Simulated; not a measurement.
TiO2:
```xyz
6
Lattice="-1.8698 1.8698 4.7301 1.8698 -1.8698 4.7301 1.8698 1.8698 -4.7301" Properties=species:S:1:pos:R:3 pbc="T T T"
Ti     0.0000     0.0000     0.0000
Ti     0.0000     1.8698     2.3650
O      0.0000     1.8698     4.3320
O      0.0000     0.0000     1.9670
O      0.0000     0.0000     7.4932
O      0.0000     1.8698     0.3981
```

Tensor components refer to the Cartesian frame of this cell.

**Question.** Give the high-frequency dielectric tensor and the Born effective charge tensors of the independent atoms from DFPT, DFT-LDA with PAW potentials.

**Answer.** 
ε∞:
```
6.87  0.00  0.00
0.00  6.87  0.00
0.00  0.00  6.27
```
Z* of atom 1 (Ti), rows: field, columns: displacement, in e:
```
6.56  0.00  0.00
0.00  6.56  0.00
0.00  0.00  5.72
```
Z* of atom 3 (O), rows: field, columns: displacement, in e:
```
-5.43   0.00   0.00
 0.00  -1.13   0.00
 0.00   0.00  -2.86
```

Space group I4_1/amd (anatase). The LDA relaxation kept the symmetry of its start; of distortions, only those at the zone centre were tested. The run is not spin-polarised.

Potentials: the earlier of the program's two PAW sets. The files were generated under PBE; for other functionals the program regenerates the frozen cores, and for LDA and PBEsol the local potential too.
